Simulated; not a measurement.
ScPdN$_{2}$:
```cif
data_N2PdSc
_chemical_formula_sum 'Sc1 Pd1 N2'
_space_group_name_H-M_alt 'P 1'
_space_group_IT_number 1
_cell_length_a 6.23371
_cell_length_b 6.23371
_cell_length_c 6.23371
_cell_angle_alpha 30.291
_cell_angle_beta 30.291
_cell_angle_gamma 30.291
loop_
_space_group_symop_operation_xyz
  'x, y, z'
loop_
_atom_site_label
_atom_site_type_symbol
_atom_site_fract_x
_atom_site_fract_y
_atom_site_fract_z
_atom_site_occupancy
Sc1 Sc 0.50000 0.50000 0.50000 1
Pd1 Pd 0.00000 0.00000 0.00000 1
N1 N 0.89403 0.89403 0.89403 1
N2 N 0.10597 0.10597 0.10597 1
```

This is the r²SCAN-relaxed structure.

Task: All from DFT-r²SCAN with PAW potentials, unless another level is named. Predict the electronic character.

Result: metallic (no gap).

Task: Give the formation energy from the elements (no fitted shifts).

Result: -0.21 eV/atom.

Task: Predict the density of states at the Fermi level.

Result: 1.1 states/eV per atom (mean over ±0.08 eV).

Task: Next, the gap with spin–orbit coupling?

Result: none (metallic).

Space group R-3m. The start of the workflow was typed in or built on a structure type; neither database checked (COD, Materials Project) lists it. Whether it is the stable phase at ambient conditions was not checked. Symmetry was held in the r²SCAN relaxation; its stability against distortions is not shown here. The run is not spin-polarised. With an odd number of electrons in the cell and no spin polarisation, the count alone makes it a metal. The references are the lowest solids computed at this level, not always the standard phases (solids in place of the gases). Spin–orbit coupling is left out wherever it is not named.

Potentials: the earlier of the program's two PAW sets. The files were generated under PBE; for other functionals the program regenerates the frozen cores, and for LDA and PBEsol the local potential too.
